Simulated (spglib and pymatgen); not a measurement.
Space group Pm-3m (No. 221); a = 3.638 Å, b = 3.638 Å, c = 3.638 Å, α = 90.00°, β = 90.00°, γ = 90.00°

```json
[
 {"atom": "Ga", "site": "1a", "symmetry": "m-3m", "x": "0.0000", "y": "0.0000", "z": "0.0000"},
 {"atom": "Fe", "site": "3c", "symmetry": "4/mm.m", "x": "0.0000", "y": "0.5000", "z": "0.5000"}
]
```

Problem. Generate every atomic position in the conventional cell.

Solution. 4 atoms, in fractional coordinates:

```tsv
atom	x	y	z
Ga	0.0000	0.0000	0.0000
Fe	0.0000	0.5000	0.5000
Fe	0.5000	0.0000	0.5000
Fe	0.5000	0.5000	0.0000
```

Coordinates from mp-19870 of the Materials Project (computed, not measured). (spglib and pymatgen; tolerance 0.01 Å.)
